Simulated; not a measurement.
Relaxed hypothetical TaGe2 (fluorite):

```
TaGe2
1.0
    0.00000     3.11508     3.11508
    3.11508     0.00000     3.11508
    3.11508     3.11508     0.00000
Ta Ge
1 2
Cartesian
  0.00000   0.00000   0.00000
  1.55754   1.55754   1.55754
  4.67262   4.67262   4.67262
```

Calculation: r2SCAN (plane waves to 500 eV, PAW, scalar-relativistic). k mesh 10×10×10 (Γ-centred), Fermi-Dirac smearing 0.05 eV. With partly filled bands, energies and forces of such displacements shift with the k mesh and the smearing. Spin-orbit coupling is left out, though Ta is heavy. TaGe2 is run without spin polarisation. TaGe2 was placed on the fluorite prototype; in this space group it isn't among the measured cells at hand, so it is a hypothetical phase, unless it forms under other conditions. TaGe2 was relaxed with its symmetry unable to fall.

One atom of the cell was then moved (with its periodic images), all else fixed, and the forces (eV/Å) came out as:

```csv
atom,Fx,Fy,Fz
Ta1,0.000,0.000,-0.924
Ge2,0.000,0.000,0.462
Ge3,0.000,0.000,0.462
```

### Question
Which atom was moved, and by which vector (Å)?

### Answer
Ta1, by (0.00, 0.00, 0.16), 0.16 Å in all.

(A displaced cell: forces are minus the slopes of the energy, force constants its curvatures, and phonons follow from these.)
